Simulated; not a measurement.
Energy ranking of CsTlH4 structures

These are results of an electronic-structure code, DFT PBE, scalar-relativistic, plane waves, PAW, not measurements. Settings: cutoff 420 eV, Γ-centred meshes spaced at most about 0.3 Å⁻¹, and about 0.25 Å⁻¹ or finer for metals (2π included), Gaussian smearing. No spin polarisation.

Energies over the elements count from the elements' standard structures at the same level (H₂ as a molecule), with no fitted energy shifts.

These are static total energies at zero pressure. The comparison covers the computed candidates alone. These runs have no spin–orbit coupling, which can matter for Tl. With hydrogen, zero-point motion can shift formation energies by some tens of meV/atom.

Invented guesses were relaxed alike, and ends that match in structure were merged. ΔE counts from the first row. Coordination counts H atoms around Cs and Tl (those within 1.25 times the shortest such distance or 1.15 times the sum of covalent radii; a plus sign parts nearer from farther groups; the shortest distance is added where it is long for a bond). The ends were matched against large subsets of the Crystallography Open Database and the Materials Project, so a missing match doesn't prove that a structure is unreported.

```csv
#,reached from,type and space group,atoms,Å³/atom,coordination,ΔE (meV/atom),gap on mesh (eV),in databases
1,"perovskite family, Dion-Jacobson layers, n = 1",P4/mmm (No. 123),6,17.7,"Cs 8+8, Tl 6",0,0.00,no match
2,ordered mixture on the cation sites of fluorite,P4/mmm (No. 123),6,16.5,"Cs 8, Tl 8",368,0.00,no match
3,CeYNi4 type (F-43m),F-43m (No. 216),6,18.9,"Cs 12, Tl 12 from 3.1 Å",899,0.00,no match
```

The lowest: Space group P4/mmm (No. 123), tetragonal, a = 4.437 Å, c = 5.399 Å. Around Cs lie 8 H at 3.17 Å, 8 H at 3.49 Å and 8 Tl at 4.14 Å; Tl has 6 H at 2.22–2.26 Å, 2 H at 3.14 Å and 8 Cs at 4.14 Å; H on a site of symmetry 4mm has 1 H at 0.87 Å, 1 Tl at 2.26 Å, 1 Tl at 3.14 Å, 4 Cs at 3.17 Å and 4 H at 3.17 Å; around H on a site of symmetry mmm lie 2 Tl at 2.22 Å, 8 H at 3.14–3.17 Å and 4 Cs at 3.49 Å. Its energy over the elements is +0.16 eV/atom. It can't be a ground state, since the elements alone are lower. An observed structure of this formula, if there is one, may be missing.

```cif
data_structure
_symmetry_space_group_name_H-M 'P 1'
_symmetry_Int_Tables_number 1
_cell_length_a 4.4373
_cell_length_b 4.4373
_cell_length_c 5.3985
_cell_angle_alpha 90.000
_cell_angle_beta 90.000
_cell_angle_gamma 90.000
_cell_volume 106.29
loop_
_atom_site_label
_atom_site_type_symbol
_atom_site_fract_x
_atom_site_fract_y
_atom_site_fract_z
_atom_site_occupancy
Cs1 Cs 0.50000 0.50000 0.50000 1
Tl1 Tl 0.00000 0.00000 0.00000 1
H1 H 0.00000 0.00000 0.58094 1
H2 H 0.50000 0.00000 0.00000 1
H3 H 0.00000 0.50000 0.00000 1
H4 H 0.00000 0.00000 0.41906 1
```

The second: Space group P4/mmm (No. 123), tetragonal, a = 3.827 Å, c = 6.763 Å. Around Cs lie 8 H at 2.91 Å; Tl has 8 H at 2.25 Å; H has 2 Tl at 2.25 Å, 1 H at 2.38 Å, 4 H at 2.71 Å and 2 Cs at 2.91 Å. Counting H atoms around Cs and Tl, the first has Cs 8+8, Tl 6 and the second has Cs 8, Tl 8. The first holds H–H pairs (shortest 0.87 Å); in the second the shortest H–H distance is 2.38 Å. Cells relaxed within their symmetry can be saddle points.

```cif
data_structure
_symmetry_space_group_name_H-M 'P 1'
_symmetry_Int_Tables_number 1
_cell_length_a 3.8274
_cell_length_b 3.8274
_cell_length_c 6.7625
_cell_angle_alpha 90.000
_cell_angle_beta 90.000
_cell_angle_gamma 90.000
_cell_volume 99.06
loop_
_atom_site_label
_atom_site_type_symbol
_atom_site_fract_x
_atom_site_fract_y
_atom_site_fract_z
_atom_site_occupancy
Cs1 Cs 0.50000 0.50000 0.50000 1
Tl1 Tl 0.00000 0.00000 0.00000 1
H1 H 0.50000 0.00000 0.17571 1
H2 H 0.00000 0.50000 0.82429 1
H3 H 0.50000 0.00000 0.82429 1
H4 H 0.00000 0.50000 0.17571 1
```

Some candidate types were left out of the draw beforehand, so a known form may be missing.
